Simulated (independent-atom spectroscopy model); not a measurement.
## CeAl₃Cu: X-ray fluorescence

Material: CeAl₃Cu, density 4.98 g/cm³ (from a DFT-relaxed cell). Calculated with the Sherman equation for a thick sample under monochromatic light: primary fluorescence only, ideal detector. Only a fixed set of main lines is modelled (Kα, Kβ; from Sc Lℓ, Lη, Lα, Lβ1-4,6,15, Lγ1-3; from Gd Mα and Mβ, which are rough), and Siegbahn partners within 80 eV are merged at their weighted mean. Lines under 1 keV or 0.3 % are left out.

Conditions: 17.479 keV photons, incidence 30°, take-off 60° from the surface.

```csv
energy (keV),assignment,relative intensity,depth (μm)
4.289,Ce Lℓ,0.60,4.3
4.730,Ce Lη,0.31,5.3
4.838,"Ce Lα1,2",19.9,5.5
5.263,Ce Lβ1,13.9,6.6
5.276,Ce Lβ4,3.0,6.6
5.363,Ce Lβ3,4.6,6.8
5.613,"Ce Lβ2,15",4.4,7.5
6.054,Ce Lγ1,1.7,4.9
6.335,"Ce Lγ2,3",1.2,4.4
8.041,"Cu Kα1,2",100.0,6.5
8.905,"Cu Kβ1,3",16.4,7.9
```

The depth is the 1/e sampling depth of each line in this geometry.

Question: How do the shares of the listed intensity compare with the atomic fractions?

Answer: Cu: 70.1 % of the intensity, 20.0 % of the atoms; Ce: 29.9 % of the intensity, 20.0 % of the atoms. Excitation, fluorescence yield and absorption in the matrix differ from line to line. No peak is listed for Al (not excited, outside the range or under the cut).
